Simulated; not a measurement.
Below is a relaxed structure of BiO2. The cell was found from a structure generator's guess, not taken from experiment.

Theory: DFT PBE, scalar-relativistic, plane waves, PAW. Cutoff 420 eV, Γ-centred mesh, Gaussian smearing, no spin polarisation.

```
Bi O
1.0
     3.36882    0.00000    0.00000
     0.00000    2.10757    4.17971
     0.00000   -2.10757    4.17971
Bi O
1 2
Direct
  0.00000 0.06654 0.06654
  0.00000 0.17331 0.51897
  0.00000 0.51897 0.17331
```

Energies over the elements count from the elements' standard structures at the same level (O₂ as a molecule), with no fitted energy shifts.

**Question.** What space group does it have?

**Answer.** Amm2 (No. 38). Conventional cell: a = 3.369 Å, b = 4.215 Å, c = 8.359 Å. Bi has 2 O at 2.30 Å and 2 O at 2.45 Å; O is surrounded by 1 O at 1.46 Å, 1 Bi at 2.30 Å and 1 Bi at 2.45 Å.

**Question.** What is its formation energy per atom?

**Answer.** −0.14 eV/atom.

**Question.** Is it a metal?

**Answer.** Yes, bands cross the Fermi level on the 14×12×12 mesh.

The last run used a 14×12×12 mesh (in the run's order of axes) for its 3-atom cell and Gaussian smearing of 0.10 eV. Spin–orbit coupling, which can matter for Bi, is left out. An odd number of electrons in the primitive cell allows no gap without spin; a larger cell or a magnetic state could open one. Symmetry constrained the relaxation, so the result can be a saddle point. Another cell of BiO2 relaxed alike, in P4_2/mnm (a Materials Project cell), lies 0.80 eV/atom lower, so this cell isn't the stable form at this level.

Wall time of the runs, where recorded: PBE single point (3 atoms), 5.3 s; PBE cell relaxation (4 runs, 3 to 6 atoms), 45 s to 5.5 min each. They ran on one thread of Intel Xeon at 2.7 GHz. Launch command: `dft run input.yaml --threads 1 --pin off --max-ram 2560MiB --backend cpu --events-out ev --progress --plain --runs-dir out`. This isn't a like-for-like benchmark. The hosts were shared with other jobs. The program was a development build.
